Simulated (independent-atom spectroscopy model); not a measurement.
**Electron backscattering and penetration of NaCo₂H₃S₂O₁₀**

Material: NaCo₂H₃S₂O₁₀, density 3.245 g/cm³ (from a DFT-relaxed cell). Monte Carlo simulation with 6000 electron tracks, free-atom Dirac elastic cross sections and the Joy-Luo stopping power; no straggling, secondaries or channelling.

Input settings:

```yaml
task: "sem"
elements: ["Na", "Co", "H", "S", "O"]
counts: [1, 2, 3, 2, 10]
density: 3.245   # g/cm^3
beam_energy: [2, 5, 25]   # keV
tilt: 30   # deg
```

Beam tilt 30° from the normal.

```csv
beam (keV),backscatter coefficient,mean exit energy / beam energy,depth holding 99 % of tracks (nm),median deposition depth (nm),radius holding 90 % of exits (nm)
2,0.21,0.64,57,19,34
5,0.21,0.63,250,82,160
25,0.21,0.63,3800,1300,2500
```

Run: 1.0 s of CPU time on 1 thread of Intel(R) Xeon(R) Processor @ 2.60GHz (shared host), peak memory 0.87 GiB.
